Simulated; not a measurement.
YScO₃: a bulk modulus from differences

The cell was found from a structure generator's guess, not taken from experiment.

Computed with DFT PBE, scalar-relativistic, plane waves, PAW. Settings of the last relaxation (5-atom cell): 420 eV, 6×6×6 k points, Gaussian smearing of 0.02 eV, no spin polarisation.

```cif
data_structure
_symmetry_space_group_name_H-M 'Amm2'
_symmetry_Int_Tables_number 38
_cell_length_a 3.5837
_cell_length_b 4.1317
_cell_length_c 10.6835
_cell_angle_alpha 90.000
_cell_angle_beta 90.000
_cell_angle_gamma 90.000
_cell_volume 158.19
loop_
_atom_site_label
_atom_site_type_symbol
_atom_site_symmetry_multiplicity
_atom_site_Wyckoff_symbol
_atom_site_fract_x
_atom_site_fract_y
_atom_site_fract_z
_atom_site_occupancy
Y1 Y 2 a 0.00000 0.50000 0.32195 1
Sc1 Sc 2 b 0.50000 0.50000 0.00660 1
O1 O 2 a 0.00000 0.00000 0.40582 1
O2 O 2 b 0.50000 0.50000 0.45955 1
O3 O 2 b 0.50000 0.50000 0.18984 1
```

The cell was set to several volumes, with shape and atoms relaxed at each where symmetry leaves them free. Pressure is positive in compression, and energies count from the lowest row.

| row | V (Å³/atom) | P (GPa) | ΔE (meV/atom) | gap on mesh (eV) |
| --- | --- | --- | --- | --- |
| 1 | 13.921 | 20.07 | 106.1 | 4.05 |
| 2 | 14.395 | 13.78 | 56.2 | 4.02 |
| 3 | 14.870 | ? | ? | ? |
| 4 | 15.345 | 3.86 | 5.6 | 3.97 |
| 5 | 15.819 | 0.00 | 0.0 | 3.94 |
| 6 | 16.294 | -3.24 | 4.9 | 3.91 |
| 7 | 16.768 | -5.95 | 18.7 | 3.89 |

Q: Find B = −V·ΔP/ΔV from rows 4 and 6 and from rows 1 and 2, and from the two its slope B′ and its value B0 at zero pressure.

A: Rows 4 and 6 give −(15.345 + 16.294)/2 × (-3.24 − (3.86))/(16.294 − 15.345) = 118.4 GPa at a mean pressure of 0.31 GPa. Rows 1 and 2 give −(13.921 + 14.395)/2 × (13.78 − (20.07))/(14.395 − 13.921) = 187.9 GPa at a mean pressure of 16.93 GPa. So B′ = (187.9 − 118.4)/(16.93 − (0.31)) = 4.18 and B0 = 118.4 − 4.18 × (0.31) = 117.1 GPa. A third-order Birch–Murnaghan fit to all the energies gives B0 = 117.6 GPa and B′ = 4.5.

Q: Estimate the pressure and energy of row 3.

A: From row 5, V0 = 15.819 × (1 + (0.00)/117.1) = 15.819 Å³/atom. Murnaghan's form P = (B0/B′)·[(V0/V)^B′ − 1] gives (117.1/4.18) × [(15.819/14.870)^4.18 − 1] = 8.27 GPa; the computed pressure is 8.41 GPa, so the estimate is off by -0.14 GPa. The work of compression from row 4, with the mean of the two pressures, gives ΔE = 5.6 + (8.27 + 3.86)/2 × (15.345 − 14.870)/160.2 × 1000 = 23.6 meV/atom (1 eV/Å³ = 160.2 GPa); the computed value is 23.5 meV/atom.

Q: Fit the gap against pressure through the other rows and estimate it at the computed pressure of row 3.

A: Over the 6 rows the mean pressure is 4.7533 GPa and the mean gap is 3.963 eV. The sums of products of deviations are S_xx = 517.9 and S_xy = 3.155, so the slope is 3.155/517.9 = 0.006092 (r = 0.99, rms misfit 0.01 eV). At 8.41 GPa the line gives 3.963 + (0.006092) × (8.41 − 4.7533) = 3.99 eV. The computed value is 3.99 eV, so the line is off by 0.00 eV, no more than the largest miss among the fitted rows (0.01 eV).

Kohn–Sham gaps at this level usually fall short of measured ones. All volumes keep the k mesh of the relaxed cell. A later test with randomly moved atoms came back to the same energy, though modes that don't fit the test's cell weren't probed.

Wall times with 5 atoms in the input, where recorded: PBE cell relaxation, 24 s; PBE fixed-volume relaxation (6 runs), 47 to 63 s each. They ran on one thread of Arm Neoverse V2. Launch command: `dft run input.yaml --threads 1 --pin off --max-ram 3072MiB --backend cpu --events-out ev --progress --plain --runs-dir out`. This isn't a like-for-like benchmark. The hosts were shared, and the program was a development build.
